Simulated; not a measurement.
With the unnamed program at the PBEsol level (PAW), Na in the hcp (Mg type) structure (P6_3/mmc) relaxes to a = 3.700 Å, c = 6.136 Å. Na has 12 nearest neighbours from 3.70 Å (anticuboctahedral).

Electronic character: metallic (no gap).

The workflow started from a Materials Project entry (that database holds measured and hypothetical structures alike); the Crystallography Open Database files this formula in space group No. 194, but the cells were not matched. It is not the phase usual at ambient conditions (space group No. 229). Symmetry was held in the PBEsol relaxation; whether a distortion lowers the energy is not shown. Axis ratios of metals converge slowly with the k-mesh, so a and c are less sure than the volume.

Potentials: the earlier of the program's two PAW sets. The files were generated under PBE; for other functionals the program regenerates the frozen cores, and for LDA and PBEsol the local potential too.
